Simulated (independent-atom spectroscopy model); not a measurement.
**X-ray reflectivity of IrO₂ / NbN / GaN / CdTe / Si**

Calculated: specular X-ray reflectivity by Parratt recursion with Névot-Croce roughness and Henke factors; no beam divergence or background; θ is the grazing angle of incidence, not 2θ. Photon energy 8047.8 eV; layers from the top.

```csv
layer,density (g/cm³),thickness (nm),roughness of its top (nm)
IrO₂,10.2,3.63,0.63
NbN,8.33,21.1,0.37
GaN,5.28,7.2,0.38
CdTe,5.31,5.73,0.44
Si,2.33,substrate,0.76
```

```tsv
θ (°)	log₁₀ R
0.08	-0.01
0.11	-0.02
0.14	-0.02
0.17	-0.03
0.2	-0.04
0.23	-0.05
0.26	-0.05
0.29	-0.07
0.32	-0.08
0.35	-0.11
0.38	-0.18
0.41	-0.41
0.44	-1.09
0.47	-0.79
0.5	-1.12
0.53	-1.70
0.56	-1.42
0.59	-1.46
0.62	-1.62
0.65	-1.93
0.68	-2.28
0.71	-1.95
0.74	-1.83
0.77	-2.10
0.8	-2.72
0.83	-2.56
0.86	-2.39
0.89	-2.48
0.92	-2.59
0.95	-2.73
0.98	-3.17
1.01	-3.30
1.04	-2.82
1.07	-2.74
1.1	-3.07
1.13	-3.97
1.16	-3.67
1.19	-3.30
1.22	-3.31
1.25	-3.48
1.28	-3.78
1.31	-4.40
1.34	-4.16
1.37	-3.67
1.4	-3.60
1.43	-3.89
1.46	-4.68
1.49	-4.63
1.52	-4.17
1.55	-4.04
1.58	-4.05
1.61	-4.22
1.64	-4.80
1.67	-5.23
1.7	-4.33
1.73	-4.09
1.76	-4.20
1.79	-4.70
1.82	-5.91
1.85	-4.91
```

The reflectivity stays below one half from 0.41° on. Away from its ends the grid shows 10 minima deeper than 0.02 in log₁₀ R, and log₁₀ R is -4.9 at 1.85°. Above the critical angle this step would barely resolve the fastest fringes.
